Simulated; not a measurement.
Ir (fcc (Cu type), Fm-3m) at seven volumes, DFT-LDA with PAW potentials, scaled uniformly. One row is withheld.

```json
[
 {"V (Å³/atom)": "12.592", "P (GPa)": "48.36"},
 {"V (Å³/atom)": "13.007", "P (GPa)": "29.29"},
 {"V (Å³/atom)": "13.422", "P (GPa)": "13.33"},
 {"V (Å³/atom)": "13.837", "P (GPa)": "0.00"},
 {"V (Å³/atom)": "14.252", "P (GPa)": "-11.13"},
 {"V (Å³/atom)": "14.667", "P (GPa)": "-20.41"},
 {"V (Å³/atom)": "15.082", "P (GPa)": "?"}
]
```

**Question.** Fit the shown pressures and predict the withheld one.

**Answer.** P = (3/2)B₀(x^(7/2) − x^(5/2))[1 + (3/4)(B′ − 4)(x − 1)] with x = (V₀/V)^(2/3). Least squares on the six rows gives V₀ = 13.837 Å³/atom, B₀ = 405 GPa, B′ = 4.98. At V = 15.082, x = 0.9442 and P = -28.17 GPa. The run itself gave -28.11 GPa.

Symmetry was held in the LDA relaxation. The run is not spin-polarised. Spin–orbit coupling is left out wherever it is not named.

Potentials: the earlier of the program's two PAW sets. The files were generated under PBE; for other functionals the program regenerates the frozen cores, and for LDA and PBEsol the local potential too.
